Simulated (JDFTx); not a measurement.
An input for JDFTx (a modified build) (WB(110), linear PCM (GLSSA13), water, 0.5 M NaCl; bohr, hartree) and the course of its log:

```
lattice \
  5.8489480201 0.0000000000 0.0000000000 \
  0.0000000000 8.5532430285 0.0000000000 \
  0.0000000000 0.0000000000 45.3534269910
coords-type Lattice
ion B 0.2500000000 0.0727789327 -0.1337313346 0
ion B 0.7500000000 0.8688211028 -0.1159121530 0
ion B 0.2500000000 0.3271173378 -0.0075325990 0
ion B 0.7500000000 0.1128142628 0.0075325990 0
ion B 0.2500000000 0.5711104978 0.1159121530 0
ion B 0.7500000000 0.3671526680 0.1337313346 0
ion W 0.2500000000 0.5948865825 -0.1590983484 0
ion W 0.7500000000 0.3519053693 -0.0795737210 0
ion W 0.2500000000 0.8440330713 -0.0438710300 0
ion W 0.7500000000 0.5958985293 0.0438710300 0
ion W 0.2500000000 0.0880262313 0.0795737210 0
ion W 0.7500000000 0.8450450182 0.1590983484 0
ion-species pseudo/b_pbe_v1.4.upf
ion-species pseudo/w_pbe_v1.2.upf
elec-cutoff 20 100
elec-ex-corr gga-PBE
coulomb-interaction Slab 001
coulomb-truncation-embed 0 0 0
kpoint-folding 8 6 1
elec-smearing Fermi 0.01
elec-n-bands 69
target-mu -0.060269
electronic-scf nIterations 100 energyDiffThreshold 1e-07
fluid LinearPCM
pcm-variant GLSSA13
fluid-solvent H2O
fluid-cation Na+ 0.5
fluid-anion Cl- 0.5
fluid-minimize nIterations 400 knormThreshold 1e-12
wavefunction read f0.wfns
elec-initial-eigenvals f0.eigenvals
elec-initial-fillings read f0.fillings
fluid-initial-state f0.fluidState
dump-name f0_u0.$VAR
dump End State Ecomponents EigStats BandEigs Forces ElecDensity IonicPositions Fillings Kpoints Dtot FluidDebug BoundCharge FluidDensity
```

```
[one cycle in 5 is shown, and the last three; fluid-solver lines are left out]
	FillingsUpdate:  mu: -0.060269000  nElectrons: 105.762101
SCF: Cycle:  0   G: -419.697717571662793   dG: +3.550e+00   |Residual|: 1.583e-01   |deigs|: 1.310e-06
	FillingsUpdate:  mu: -0.060269000  nElectrons: 102.693380
SCF: Cycle:  5   G: -423.193932383499146   dG: -2.009e-01   |Residual|: 2.254e-02   |deigs|: 3.786e-03
	FillingsUpdate:  mu: -0.060269000  nElectrons: 101.620752
SCF: Cycle: 10   G: -423.191058587360203   dG: +5.685e-02   |Residual|: 2.382e-02   |deigs|: 3.717e-03
	FillingsUpdate:  mu: -0.060269000  nElectrons: 100.955646
SCF: Cycle: 15   G: -422.935768181652122   dG: -1.825e-01   |Residual|: 5.342e-02   |deigs|: 2.973e-03
	FillingsUpdate:  mu: -0.060269000  nElectrons: 102.096483
SCF: Cycle: 20   G: -423.246401178805172   dG: -6.926e-02   |Residual|: 7.408e-03   |deigs|: 4.741e-03
	FillingsUpdate:  mu: -0.060269000  nElectrons: 101.884558
SCF: Cycle: 25   G: -423.226266143802036   dG: +6.433e-03   |Residual|: 1.165e-02   |deigs|: 1.048e-03
	FillingsUpdate:  mu: -0.060269000  nElectrons: 102.231253
SCF: Cycle: 30   G: -423.241386845914406   dG: +3.343e-03   |Residual|: 8.831e-03   |deigs|: 8.396e-04
	FillingsUpdate:  mu: -0.060269000  nElectrons: 102.224256
SCF: Cycle: 35   G: -423.231795864317974   dG: -2.316e-02   |Residual|: 9.899e-03   |deigs|: 1.646e-03
	FillingsUpdate:  mu: -0.060269000  nElectrons: 101.894810
SCF: Cycle: 40   G: -423.235930379307604   dG: -2.892e-03   |Residual|: 5.142e-03   |deigs|: 1.813e-03
	FillingsUpdate:  mu: -0.060269000  nElectrons: 101.738552
SCF: Cycle: 45   G: -423.224956463811452   dG: -3.656e-02   |Residual|: 1.181e-02   |deigs|: 1.644e-03
	FillingsUpdate:  mu: -0.060269000  nElectrons: 101.809648
SCF: Cycle: 50   G: -423.231332599667894   dG: -5.413e-03   |Residual|: 9.147e-03   |deigs|: 4.262e-04
	FillingsUpdate:  mu: -0.060269000  nElectrons: 102.104426
SCF: Cycle: 55   G: -423.236604415507372   dG: +1.935e-03   |Residual|: 7.000e-03   |deigs|: 4.149e-04
	FillingsUpdate:  mu: -0.060269000  nElectrons: 102.058270
SCF: Cycle: 60   G: -423.237641594160209   dG: +1.216e-03   |Residual|: 5.313e-03   |deigs|: 4.859e-04
	FillingsUpdate:  mu: -0.060269000  nElectrons: 101.979684
SCF: Cycle: 65   G: -423.237938292547994   dG: +1.325e-04   |Residual|: 3.588e-03   |deigs|: 1.016e-04
	FillingsUpdate:  mu: -0.060269000  nElectrons: 102.062880
SCF: Cycle: 70   G: -423.237846610114559   dG: -4.096e-03   |Residual|: 5.752e-03   |deigs|: 4.907e-04
	FillingsUpdate:  mu: -0.060269000  nElectrons: 102.077789
SCF: Cycle: 75   G: -423.237683093823364   dG: +2.205e-03   |Residual|: 5.827e-03   |deigs|: 8.262e-04
	FillingsUpdate:  mu: -0.060269000  nElectrons: 101.885361
SCF: Cycle: 80   G: -423.237948093785917   dG: +8.451e-04   |Residual|: 5.882e-03   |deigs|: 1.889e-04
	FillingsUpdate:  mu: -0.060269000  nElectrons: 102.144654
SCF: Cycle: 85   G: -423.234518821591848   dG: +6.116e-04   |Residual|: 8.922e-03   |deigs|: 1.968e-04
	FillingsUpdate:  mu: -0.060269000  nElectrons: 101.558683
SCF: Cycle: 90   G: -423.197966865959415   dG: -2.371e-02   |Residual|: 2.002e-02   |deigs|: 1.064e-03
	FillingsUpdate:  mu: -0.060269000  nElectrons: 101.965421
SCF: Cycle: 95   G: -423.240710907598611   dG: -2.829e-03   |Residual|: 3.765e-03   |deigs|: 6.529e-04
	FillingsUpdate:  mu: -0.060269000  nElectrons: 101.793552
SCF: Cycle: 97   G: -423.228325950613510   dG: +1.242e-02   |Residual|: 1.278e-02   |deigs|: 1.647e-03
	FillingsUpdate:  mu: -0.060269000  nElectrons: 101.850699
SCF: Cycle: 98   G: -423.234619655790141   dG: -6.294e-03   |Residual|: 9.591e-03   |deigs|: 5.388e-04
	FillingsUpdate:  mu: -0.060269000  nElectrons: 102.117016
SCF: Cycle: 99   G: -423.241165307041911   dG: -6.546e-03   |Residual|: 4.847e-03   |deigs|: 2.174e-03
SCF: None of the convergence criteria satisfied after 100 iterations.
IonicMinimize: Iter:   0  G: -423.241165307041911  |grad|_K:  0.000e+00
IonicMinimize: Converged (|grad|_K<1.000000e-04).
```

This run gave no converged result. The electronic loop ended without meeting its threshold, so the last energy, electron count and forces aren't results.
